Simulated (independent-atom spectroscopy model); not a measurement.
Ce₂Br₅: electron backscattering and penetration

Material: Ce₂Br₅, density 4.922 g/cm³ (from a DFT-relaxed cell). Monte Carlo simulation with 6000 electron tracks, free-atom Dirac elastic cross sections and the Joy-Luo stopping power; no straggling, secondaries or channelling.

Beam tilt 0° from the normal.

```csv
beam (keV),backscatter coefficient,mean exit energy / beam energy,depth holding 99 % of tracks (nm),median deposition depth (nm),radius holding 90 % of exits (nm)
3,0.37,0.71,110,31,52
7,0.37,0.72,370,110,190
15,0.38,0.72,1200,360,650
```

Run: 0.96 s of CPU time on 1 thread of Intel(R) Xeon(R) Processor @ 2.60GHz (shared host), peak memory 0.87 GiB.
